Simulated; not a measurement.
FGe:
```
FGe
1.0
    4.28452     0.00000     0.00000
   -2.14226     3.71050     0.00000
    0.00000     0.00000    35.00000
Ge F
2 2
Direct
  0.33333   0.66667   0.49164
  0.66667   0.33333   0.50836
  0.33333   0.66667   0.44103
  0.66667   0.33333   0.55897
```
The layer is periodic in x and y and isolated along z.

Relaxed with PBE.

Problem. All from the unnamed program at the PBE level (PAW), unless another level is named. Give the electronic character.

Solution. zero-gap semimetal: the valence and conduction bands touch at Γ.

Problem. And the gap with spin–orbit coupling?

Solution. about 0.11 eV on the mesh and path.

Problem. And the work function?

Solution. 7.05 eV.

Space group P-3m1 (capped honeycomb (chair)-type). The layer was typed in or built on a layer type; whether it exists free-standing was not checked. Symmetry was held in the PBE relaxation; whether a distortion lowers the energy is not shown. The touching of the bands can be real or an error of a semilocal functional. Spin–orbit coupling is left out wherever it is not named.

Potentials: the later of the program's two PAW sets.
